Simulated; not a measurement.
Input file for the program:

Input:
```yaml
crystal:
  lattice:
    - [-3.0845342508, 3.0845342508, 2.5254675555]
    - [3.0845342508, -3.0845342508, 2.5254675555]
    - [3.0845342508, 3.0845342508, -2.5254675555]
  atoms:
    - { symbol: Ta, position: [0.6636427818, 0.8363572182, 0.5] }
    - { symbol: Ta, position: [0.3363572182, 0.1636427818, 0.5] }
    - { symbol: Ta, position: [0.8363572182, 0.3363572182, 0.1727144363] }
    - { symbol: Ta, position: [0.1636427818, 0.6636427818, 0.8272855637] }
    - { symbol: Si, position: [0.25, 0.25, 0.0] }
    - { symbol: Si, position: [0.75, 0.75, 0.0] }
kpoints:
  mp_grid: { grid: [11, 11, 11] }
  band_path:
    path:
      - [[0.0, 0.0, 0.0], [0.0, 0.0, 0.5], [-0.5, 0.5, 0.5], [0.0, 0.0, 0.0], [0.4175885725, 0.4175885725, -0.4175885725]]  # Γ-X-M-Γ-Z
      - [[-0.4175885725, 0.5824114275, 0.4175885725], [-0.5, 0.5, 0.5]]  # Z_0-M
      - [[0.0, 0.0, 0.5], [0.25, 0.25, 0.25], [0.0, 0.5, 0.0], [0.0, 0.0, 0.0]]  # X-P-N-Γ
    npoints: 14
hamiltonian:
  xc: r2scan
  pseudopotentials: { paw: { folder: ./paw }, kind: paw }
scf:
  n_extra_bands: 12
  convergence: { dr2_threshold: 0.0000000001 }
  occupations: { method: gaussian, width: 0.05 }
checkpoint: { write: metal.run }
output:
  forces: true
  stress: true
  eigenvalues: true
  cutoff_correction: 700 eV
  dos:
    e_range: [-15.0, 12.0]
    de: 0.05
    nscf_kmesh: { grid: [16, 16, 16] }
    projected: { site_lists: { cell: [Si, Ta] } }
```

Output (shortened):

```
Pseudopotential: Ta, paw, valence charge 13
Pseudopotential: Si, paw, valence charge 4
Functional definition: r2SCAN
Crystal: 6 atoms, lattice volume = 96.113 Å³
Basis set: ecut = 500 eV, 2473 PW (Γ), exchange–correlation on 160×160×160 points (64 copies of the dense FFT grid, shifted against one another)
Bands: 42, of which v1, the nominal top of the filled ones, is band 30 counted from 1 (29 counted from 0)
Symmetry: 16 space group operations
Space group: I4/mcm (ITA 140), of the structure as read, at distance tolerance 4.6e-5 Å
k-points: 126 of 1331
iter 1 solved again at ethr=2.84e-3 eV; its pass at ethr=3.10e-3 eV (dr2=1.71e0 eV) is discarded
SCF iter   1: F=—  HF=-41062.390926 eV  |F-HF|=—  |Δ(HF+E_count)|=         —  Δρ=4.21e-2  dr2=1.71e0  dr2_τ=1.25e-1  ethr=2.84e-3  ⟨swp⟩=1.3  Hψ=29812  notcnv=0
preconditioner: auto → Kerker (q_TF=auto, 2.522 Å⁻¹)
SCF iter   2: F=—  HF=-41062.523287 eV  |F-HF|=—  |Δ(HF+E_count)|=   1.32e-1  Δρ=2.73e-2  dr2=6.58e-1  dr2_τ=3.26e-2  ethr=2.84e-3  ⟨swp⟩=2.9  Hψ=9443  notcnv=0
SCF iter   3: F=—  HF=-41062.476328 eV  |F-HF|=—  |Δ(HF+E_count)|=   4.70e-2  Δρ=3.17e-3  dr2=1.41e-2  dr2_τ=8.94e-4  ethr=1.10e-3  ⟨swp⟩=2.4  Hψ=9922  notcnv=0
SCF iter   4: F=—  HF=-41062.474569 eV  |F-HF|=—  |Δ(HF+E_count)|=   1.76e-3  Δρ=7.83e-4  dr2=5.66e-4  dr2_τ=6.68e-5  ethr=2.36e-5  ⟨swp⟩=2.0  Hψ=8075  notcnv=0  defer=132
SCF iter   5: F=—  HF=-41062.474592 eV  |F-HF|=—  |Δ(HF+E_count)|=   2.32e-5  Δρ=9.86e-5  dr2=7.93e-6  dr2_τ=1.78e-6  ethr=9.43e-7  ⟨swp⟩=2.0  Hψ=8171  notcnv=0  defer=132
SCF iter   6: F=—  HF=-41062.474593 eV  |F-HF|=—  |Δ(HF+E_count)|=   3.93e-7  Δρ=1.90e-5  dr2=3.60e-7  dr2_τ=1.86e-8  ethr=1.32e-8  ⟨swp⟩=2.1  Hψ=6579  notcnv=0  defer=132
SCF iter   7: F=—  HF=-41062.474593 eV  |F-HF|=—  |Δ(HF+E_count)|=   7.09e-7  Δρ=3.41e-6  dr2=7.69e-9  dr2_τ=1.31e-9  ethr=6.00e-10  ⟨swp⟩=2.3  Hψ=6919  notcnv=0  defer=132
SCF iter   8: F=—  HF=-41062.474593 eV  |F-HF|=—  |Δ(HF+E_count)|=   1.80e-9  Δρ=5.24e-7  dr2=2.53e-10  dr2_τ=8.43e-11  ethr=1.28e-11  ⟨swp⟩=2.3  Hψ=7326  notcnv=0  defer=132
SCF iter   9: F=-41062.474593 eV  HF=-41062.474593 eV  |F-HF|=1.46e-11  |Δ(HF+E_count)|=  4.37e-11  Δρ=1.09e-7  dr2=1.28e-11  dr2_τ=1.27e-12  ethr=1.00e-12  ⟨swp⟩=7.3  Hψ=20623  notcnv=0
SCF 1 converged in 9 iterations: F = -41062.474593 eV  dr2 = 1.28e-11
NSCF: frozen V_eff on 115 k-points
NSCF: frozen V_eff on 349 k-points
SCF converged after 9 iterations
Free energy (F): -41062.474593 eV
Harris-Foulkes:  -41062.474593 eV  (|F-HF|=1.46e-11)
Internal energy: -41062.470804 eV  (E = F + TS)
E sigma→0 (E₀):  -41062.472699 eV
Entropy (-TS):   -0.003790 eV (-0.632 meV/atom)
Estimated correction to a cutoff of 700 eV: -0.011082 eV
Fermi energy:    17.438902 eV
--- Per-component energies (eV) ---
  E_band       = -476.522040
  E_kinetic    = 1663.673336
  E_local      = -2478.137180  (includes V_loc(G=0)·N_el)
  E_nonlocal   = 1.681326
  E_hartree    = 924.453691
  E_xc         = -1331.787291
  E_vxc        = -1147.191882  (∫ρ·V_xc dr)
  E_paw        = -34368.495241  (= ΣΔE_a)
  E_vpaw       = -421.259504  (= ΣTr[D̂ρ^β])
  E_aug_tail   = 0.000276  (compensation charges beyond the density's cutoff)
  E_vtau       = 55.804233  (kinetic-family band-sum trace: ∫τ·v_τ [+ j·A + Jᵃ·Aᵃ] dr)
  E_ewald      = -5470.680704
  E_core_change = -3.179017  (= ΣΔE_core)
  E_smearing   = -0.003790  (= −TS)
  E_closure    = 0.000000  (closes the sum)
  Σ components = -41062.474593   (vs F -41062.474593, Δ=0.00e0)
  [band-id]    e_kinetic+e_local+e_nonlocal+2·e_hartree+e_vxc+e_vpaw+e_augmentation_tail+e_vtau = -476.522014   (vs E_band -476.522040, Δ=2.65e-5)
--- Forces (eV/Å), atoms counted from 1 ---
  atom   1  Ta     0.00099154    -0.00099154     0.00000000
  atom   2  Ta    -0.00099154     0.00099154     0.00000000
  atom   3  Ta     0.00099154     0.00099154     0.00000000
  atom   4  Ta    -0.00099154    -0.00099154     0.00000000
  atom   5  Si     0.00000000     0.00000000     0.00000000
  atom   6  Si     0.00000000     0.00000000     0.00000000
  max |Σ_I F_I| component: 4.16e-17 eV/Å
--- Stress (GPa, compression-positive) ---
       -0.002140       0.000000       0.000000
        0.000000      -0.002140       0.000000
        0.000000       0.000000       0.012923
  P = ⅓ Tr σ = 0.0029 GPa (0.029 kbar)
--- Band table (eV; the first three rows and the last of 126) ---
  k-point 0: bands = ["-52.2345", "-52.1918", "-52.1460", "-52.1460", "-18.2791", "-18.2788", "-18.2788", "-18.2281", "-18.2281", "-18.1875", "-18.1767", "-18.0560", "-17.9276", "-17.6705", "-17.6576", "-17.6576", "4.7086", "9.6382", "12.0733", "12.3731", …
  k-point 1: bands = ["-52.2332", "-52.1917", "-52.1473", "-52.1460", "-18.3055", "-18.2792", "-18.2548", "-18.2373", "-18.2282", "-18.1741", "-18.1701", "-18.0615", "-17.9156", "-17.6729", "-17.6702", "-17.6581", "4.7816", "9.6847", "11.8909", "11.9524", …
  k-point 2: bands = ["-52.2296", "-52.1916", "-52.1511", "-52.1460", "-18.3207", "-18.2777", "-18.2595", "-18.2424", "-18.2287", "-18.1554", "-18.1418", "-18.0756", "-17.8851", "-17.7043", "-17.6805", "-17.6597", "4.9899", "9.8172", "11.3419", "11.5783", …
  k-point 125: bands = ["-52.1886", "-52.1861", "-52.1719", "-52.1717", "-18.4483", "-18.3967", "-18.2760", "-18.1853", "-18.1685", "-18.1001", "-18.0197", "-17.9583", "-17.7977", "-17.7939", "-17.7536", "-17.7489", "6.8139", "9.8398", "10.7030", "10.7400", …
```

Cost: around 4 core-minutes (rough) on shared cores.

The first step of the workflow began from a Materials Project structure, measured or hypothetical; the Crystallography Open Database copy checked does not list it. Its standing as an ambient phase is unchecked. Symmetry was held in the r²SCAN relaxation; its stability against distortions is not shown here. No spin polarisation was allowed. Scalar-relativistic: spin–orbit coupling is off unless named, which matters more the heavier the elements.

Potentials: the earlier of the program's two PAW sets. The files were generated under PBE; for other functionals the program regenerates the frozen cores, and for LDA and PBEsol the local potential too.

The program is a plane-wave DFT code.
